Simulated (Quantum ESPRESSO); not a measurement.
# How field gradients follow strain in Al3GaN4 (P-43m)

```
Al3GaN4
1.0
    4.40144     0.00000     0.00000
    0.00000     4.40144     0.00000
    0.00000     0.00000     4.40144
Al Ga N
3 1 4
Direct
  0.50000   0.50000   0.00000
  0.00000   0.50000   0.50000
  0.50000   0.00000   0.50000
  0.00000   0.00000   0.00000
  0.74416   0.74416   0.25584
  0.74416   0.25584   0.74416
  0.25584   0.25584   0.25584
  0.25584   0.74416   0.74416
```
The cell comes from the Materials Project (a computed structure). It is Al3GaN4 in P-43m; whether this form has been observed was not checked. Stability against distortions was not tested.

Isotropic strain: all lattice vectors are scaled together, so the volume changes by about three times as much; fractional positions kept.

Method: field gradients by PBE PAW (JTH datasets; density from pw.x of a modified build of Quantum ESPRESSO, gradients reconstructed from it by a script), 25 Ha, k-mesh 5×5×5 through Γ. Values are those of the named site's first atom. Cores are frozen. Against all-electron runs on small test molecules, this scheme's |Vzz| missed by −7 % on Al, −8 % on Ga, under 1 % on N.

```json
[
 {"lattice scale factor": "0.98", "Vzz N (a.u.)": "0.205"},
 {"lattice scale factor": "1", "Vzz N (a.u.)": "0.198"},
 {"lattice scale factor": "1.02", "Vzz N (a.u.)": "0.191"}
]
```
